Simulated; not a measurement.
A structure of BaTiO₃ relaxed with PBEsol (plane waves to 420 eV, PAW, scalar-relativistic); single points at other levels follow on the same geometry (PAW; HSE06 at 420 eV on a 6×6×6 k-mesh; no spin-orbit coupling). Space group R3m (No. 160).

BaTiO3 has the trigonal space group R3m, hexagonal axes (No. 160), Pearson symbol hR5. Cell: a = 5.635 Å, b = 5.635 Å, c = 6.926 Å, α = 90.00°, β = 90.00°, γ = 120.00°. Ba on 3a has 12 O at 2.757–2.894 Å (cuboctahedral). Ti on 3a is coordinated by 3 O at 1.882 Å and 3 O at 2.116 Å (octahedral). O on 9b is coordinated by 1 Ti at 1.882 Å and 1 Ti at 2.116 Å and 4 Ba at 2.757–2.894 Å (octahedral). (Neighbours: up to the widest gap in distance over summed covalent radii, below 1.35, at either atom; cation-cation and far metal-metal contacts left out.)
(The calculation used a cell of 5 atoms; values per cell refer to that cell.)

| level | gap (eV) | kind | conduction minimum |
|---|---|---|---|
| PBEsol | 2.32 | indirect | Γ |
| HSE06 | 3.81 | – | Γ |

HSE06 gaps come from a coarse mesh plus a few chosen points, so they may be too large. No spin polarisation in the result.

It was reached from a disturbed copy of a Pm-3m (No. 221) cell (cubic perovskite type), against which it lies -0.004 eV/atom.

The first start was generated by placing the elements on the sites of a structure type. A measured structure of BaTiO3 has the same space group, R3m (No. 160); the sites were not compared with it. Another known form has space group No. 99.
